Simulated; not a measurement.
TaAl:
Space group Fm-3m (No. 225); a = 5.231 Å, b = 5.231 Å, c = 5.231 Å, α = 90.00°, β = 90.00°, γ = 90.00°

| atom | site | symmetry | x | y | z |
|---|---|---|---|---|---|
| Ta | 4a | m-3m | 0.0000 | 0.0000 | 0.0000 |
| Al | 4b | m-3m | 0.5000 | 0.5000 | 0.5000 |
(The calculation used a cell of 2 atoms; values per cell refer to that cell.)

Relaxed with PBEsol.

Task: Decompose the optical modes at the zone centre into irreducible representations, and say which are infrared and Raman allowed.

Result: Point group m-3m: Γ_opt = T1u. Infrared: T1u. Raman: none.

Task: Assign frequencies (DFPT, the unnamed program at the PBEsol level (PAW)).

Result: T1u 381 cm⁻¹.

The start of the workflow was typed in or built on a structure type; neither database checked (COD, Materials Project) lists it. Its standing as an ambient phase is unchecked. The PBEsol relaxation kept the symmetry of its start. At this level the phase is mechanically unstable. No spin polarisation was allowed. Its formation energy is positive at this level, so the cell may be metastable or incomplete. As this level gives no gap, phonon frequencies hold no LO–TO term and depend on the k-mesh and smearing (Fermi–Dirac, 0.1 eV here). Spin–orbit coupling is left out wherever it is not named.

Potentials: the earlier of the program's two PAW sets. The files were generated under PBE; for other functionals the program regenerates the frozen cores, and for LDA and PBEsol the local potential too.
